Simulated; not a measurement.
TiPbO$_{3}$:
```cif
data_O3PbTi
_chemical_formula_sum 'Pb1 Ti1 O3'
_space_group_name_H-M_alt 'P 1'
_space_group_IT_number 1
_cell_length_a 3.96647
_cell_length_b 3.96647
_cell_length_c 3.96647
_cell_angle_alpha 90.000
_cell_angle_beta 90.000
_cell_angle_gamma 90.000
loop_
_space_group_symop_operation_xyz
  'x, y, z'
loop_
_atom_site_label
_atom_site_type_symbol
_atom_site_fract_x
_atom_site_fract_y
_atom_site_fract_z
_atom_site_occupancy
Pb1 Pb 0.00000 0.00000 0.00000 1
Ti1 Ti 0.50000 0.50000 0.50000 1
O1 O 0.00000 0.50000 0.50000 1
O2 O 0.50000 0.00000 0.50000 1
O3 O 0.50000 0.50000 0.00000 1
```

Relaxed with PBE. Independent-particle spectrum: no excitons, no local fields, no scissors shift; 0.1 eV broadening; ε₁ of the summed bands alone.

Question: Tabulate the dielectric function from DFT-PBE with PAW potentials.

Answer: 

| E (eV) | ε₁ xx | ε₂ xx |
|---|---|---|
| 0.0 | 8.54 | 0.00 |
| 0.5 | 8.63 | 0.00 |
| 1.0 | 8.95 | 0.00 |
| 1.5 | 9.57 | 0.00 |
| 2.0 | 10.86 | 0.07 |
| 2.5 | 14.35 | 0.81 |
| 3.0 | 13.55 | 6.10 |
| 3.5 | 13.77 | 10.86 |
| 4.0 | 5.50 | 13.69 |
| 4.5 | 3.41 | 7.35 |
| 5.0 | 4.64 | 9.46 |
| 5.5 | 1.65 | 9.25 |
| 6.0 | 2.49 | 7.96 |
| 6.5 | -0.73 | 10.50 |
| 7.0 | 0.51 | 6.69 |
| 7.5 | -4.42 | 8.76 |
| 8.0 | -3.81 | 4.59 |
| 8.5 | -2.82 | 3.11 |
| 9.0 | -2.98 | 3.33 |
| 9.5 | -2.22 | 1.42 |
| 10.0 | -1.44 | 1.15 |
| 10.5 | -1.02 | 0.74 |
| 11.0 | -0.33 | 0.42 |
| 11.5 | 0.33 | 0.58 |
| 12.0 | 0.73 | 0.74 |

Question: From ε at 2.6 eV (xx: 15.79 + 2.50i), find n, k, the normal reflectivity and the absorption coefficient.

Answer: n = 3.99, k = 0.313, R = 36 %, α = 2kE/ħc = 82000 cm⁻¹.

With all bands, ε∞ without local fields is 8.79. DFPT, with local fields, gives 8.50.

Space group Pm-3m (cubic perovskite). This is a known high-temperature phase of the composition, computed here at zero pressure and temperature. Symmetry was held in the PBE relaxation. At this level the phase is dynamically unstable (imaginary phonons). The run is not spin-polarised. Scalar-relativistic: spin–orbit coupling is off unless named, which matters more the heavier the elements.

Potentials: the later of the program's two PAW sets.
